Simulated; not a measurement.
Phonons of AlRh (CsCl type) at Γ, X = (0.5, 0.0, 0.0), M = (0.5, 0.5, 0.0), R = (0.5, 0.5, 0.5).

AlRh (CsCl type)

```
CELL_PARAMETERS angstrom
      2.94881     0.00000     0.00000
      0.00000     2.94881     0.00000
      0.00000     0.00000     2.94881
ATOMIC_POSITIONS crystal
  Al 0.00000 0.00000 0.00000
  Rh 0.50000 0.50000 0.50000
```

The numbers are results of LDA (plane waves to 420 eV, PAW, scalar-relativistic), not measurements. DFPT wavenumbers on a 16×16×16 k mesh, in cm⁻¹ and rounded to 5; i marks imaginary ones, q is in fractions of the reciprocal vectors of the cell shown, and the three acoustic modes at Γ are left out. AlRh is run without spin polarisation. AlRh was relaxed with its symmetry unable to fall. This structure of AlRh comes from the Materials Project and wasn't matched to a measured cell, so whether it has been observed is unchecked.

| q | wavenumbers (cm⁻¹) |
|---|---|
| Γ | 290 (×3) |
| X = (0.5, 0.0, 0.0) | 140 (×2), 225, 285 (×2), 415 |
| M = (0.5, 0.5, 0.0) | 155, 170 (×2), 260, 345 (×2) |
| R = (0.5, 0.5, 0.5) | 205 (×3), 340 (×3) |

The structure shows no imaginary mode at these points (lowest 140 cm⁻¹ at X = (0.5, 0.0, 0.0)); other wave vectors were not tested.

Highest mode: 415 cm⁻¹ at X = (0.5, 0.0, 0.0).
